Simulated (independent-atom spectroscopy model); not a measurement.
## Ion backscattering of Eu₂ErTaO₆

Material: Eu₂ErTaO₆, density 8.538 g/cm³ (from a DFT-relaxed cell). Simulated ion backscattering from a thin film (Rutherford cross sections with L'Ecuyer screening, mean atomic weights, no energy loss or resonances); ideal resolution, and atoms about as light as the ion give no peak.

Conditions: 1.5 MeV ⁴He ions, scattering angle 150°.

```
energy (keV)  assignment  relative intensity  kinematic factor  cross section (b/sr)
         577           O                 4.4            0.3848                 0.151
        1360          Eu               100.0            0.9064                  10.3
        1372          Er                58.2            0.9145                  12.0
        1381          Ta                66.9            0.9207                  13.8
```
